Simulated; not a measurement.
Au:
```
Au
1.0
    4.41390     0.00000     0.00000
   -2.20695     3.82255     0.00000
    0.00000     0.00000    26.00000
Au
2
Direct
  0.33333   0.66667   0.50000
  0.66667   0.33333   0.50000
```
Free-standing layer in the xy plane with vacuum along z and no interaction between images.

In-plane strain on the r²SCAN+D4-relaxed layer, atoms relaxed; the unnamed program at the r²SCAN+D4 level (PAW). Strained cells keep their symmetry and size, so buckling under compression is not allowed; words on stability below refer to the unstrained layer.

```csv
strain x / y (%),ΔE (meV/atom),tension xx (N/m),tension yy (N/m),work function (eV)
-4 / -4,83.9,-4.54,-4.54,5.80
-2 / -2,19.1,-1.94,-1.94,5.86
-1 / 0,1.2,-0.46,-0.40,5.87
0 / 0,0.0,0.00,0.00,5.87
1 / 0,?,?,?,?
2 / 2,15.5,1.38,1.38,5.90
4 / 4,?,?,?,?
```

Task: Fill in the missing entries.

Result: 
- 4 / 4, ΔE (meV/atom): 56.7
- 4 / 4, tension xx (N/m): 2.36
- 4 / 4, tension yy (N/m): 2.36
- 4 / 4, work function (eV): 5.93
- 1 / 0, ΔE (meV/atom): 1.1
- 1 / 0, tension xx (N/m): 0.42
- 1 / 0, tension yy (N/m): 0.35
- 1 / 0, work function (eV): 5.88

Space group P6/mmm (flat honeycomb). The layer was typed in or built on a layer type; whether it exists free-standing was not checked. It is flat by the symmetry kept. The cell was relaxed with r²SCAN+D4 under the symmetry of its start; its stability against distortions is not shown here. The pairwise dispersion correction was not fitted to metals. Scalar-relativistic: spin–orbit coupling is off unless named, which matters more the heavier the elements.

Potentials: the later of the program's two PAW sets.
